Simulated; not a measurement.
Consider the following.

GaP (NiAs type, P6_3/mmc), a = 3.5650 Å, b = 3.5650 Å, c = 6.0505 Å, α = 90.00°, β = 90.00°, γ = 120.00°.

This is the PBEsol-relaxed structure.

Problem. All from plane-wave PAW PBEsol, unless another level is named. Estimate the electronic character.

Solution. metallic (no gap).

Problem. And the density of states at the Fermi level?

Solution. 0.35 states/eV per atom (mean over ±0.08 eV).

Problem. And the gap with spin–orbit coupling?

Solution. none (metallic).

The cell is a constructed one: a structure type filled with these elements; neither database checked (COD, Materials Project) lists it. It is not the phase usual at ambient conditions (space group No. 216). The cell was relaxed with PBEsol under the symmetry of its start; whether a distortion lowers the energy is not shown. Spin–orbit coupling is left out wherever it is not named.

Potentials: the earlier of the program's two PAW sets. The files were generated under PBE; for other functionals the program regenerates the frozen cores, and for LDA and PBEsol the local potential too.
